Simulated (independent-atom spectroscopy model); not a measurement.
## X-ray reflectivity of Au / SiC

Calculated: specular X-ray reflectivity by Parratt recursion with Névot-Croce roughness and Henke factors; no beam divergence or background; θ is the grazing angle of incidence, not 2θ. Photon energy 8047.8 eV; layers from the top.

```csv
layer,density (g/cm³),thickness (nm),roughness of its top (nm)
Au,17.7,2.99,0.17
SiC,3.21,substrate,0.29
```

(θ (°), log₁₀ R): (0.100, -0.02), (0.150, -0.03), (0.200, -0.05), (0.250, -0.07), (0.300, -0.24), (0.350, -0.35), (0.400, -0.45), (0.450, -0.55), (0.500, -0.65), (0.550, -0.75), (0.600, -0.85), (0.650, -0.95), (0.700, -1.05), (0.750, -1.16), (0.800, -1.27), (0.850, -1.38), (0.900, -1.49), (0.950, -1.61), (1.000, -1.74), (1.050, -1.87), (1.100, -2.01), (1.150, -2.16), (1.200, -2.32), (1.250, -2.50), (1.300, -2.69), (1.350, -2.91), (1.400, -3.15), (1.450, -3.42), (1.500, -3.71), (1.550, -3.95), (1.600, -4.00), (1.650, -3.88), (1.700, -3.73), (1.750, -3.60), (1.800, -3.50), (1.850, -3.42), (1.900, -3.37), (1.950, -3.34), (2.000, -3.32), (2.050, -3.32)

The reflectivity stays below one half from 0.35° on. Away from its ends the grid shows 1 minimum deeper than 0.02 in log₁₀ R, and log₁₀ R is -3.3 at 2.05°.
